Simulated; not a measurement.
An input:

Input:
```yaml
crystal:
  lattice:
    - [2.8210490202, 0.0, 0.0]
    - [-1.4105245101, 2.4431001168, 0.0]
    - [0.0, 0.0, 9.6890622336]
  atoms:
    - { symbol: Tc, position: [0.3333333333, 0.6666666667, 0.3924757634] }
    - { symbol: Tc, position: [0.6666666667, 0.3333333333, 0.6075242366] }
    - { symbol: Tc, position: [0.6666666667, 0.3333333333, 0.8924757634] }
    - { symbol: Tc, position: [0.3333333333, 0.6666666667, 0.1075242366] }
    - { symbol: N, position: [0.3333333333, 0.6666666667, 0.75] }
    - { symbol: N, position: [0.6666666667, 0.3333333333, 0.25] }
kpoints:
  mp_grid: { grid: [17, 17, 5] }
hamiltonian:
  xc: r2scan
  pseudopotentials: { kind: paw }
scf:
  occupations: { method: gaussian, width: 0.05 }
relax:
  f_tol: 0.01
  max_steps: 60
  cell: { stress_tol: 0.03 }
output: { eigenvalues: true }
```

Q: How many symmetry operations and irreducible k-points will the run report?

A: 24 operations, 99 of 1445 k-points.

Q: With a cutoff of 500 eV, how many plane waves at Γ?

A: 1703.

It took about 110 core-seconds (a rough figure) on shared server cores.

Space group P6_3/mmc. The first step of the workflow began from a Materials Project structure, measured or hypothetical; the Crystallography Open Database copy checked does not list it. Whether it is the stable phase at ambient conditions was not checked. The r²SCAN relaxation kept the symmetry of its start; its stability against distortions is not shown here. No spin polarisation was allowed.

Potentials: the later of the program's two PAW sets.

The program is a plane-wave DFT code.
